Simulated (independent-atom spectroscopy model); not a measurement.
Simulated ion backscattering from a thin film (Rutherford cross sections with L'Ecuyer screening, mean atomic weights, no energy loss or resonances); ideal resolution, and atoms about as light as the ion give no peak. Conditions: 1 MeV ⁴He ions, scattering angle 165°.

Q: Which composition gives this spectrum?

```tsv
energy (keV)	relative intensity
765	25.3
798	100.0
906	96.6
```

In this model the signal per atom, relative to the largest, is 0.174 for the peak at 765, 0.230 for the peak at 798, 1.00 for the peak at 906.

A. Tb₆GaCo₂
B. Tb₂Ga₉Co₃
C. TbGa₆Co₆
D. Tb₂GaCo₂

A: B. Assignments: 765 Co, 798 Ga, 906 Tb. Intensity over signal per atom gives Co 25.3/0.174 ≈ 140, Ga 100.0/0.230 ≈ 430, Tb 96.6/1.00 ≈ 97, in the ratio 3 : 9 : 2.
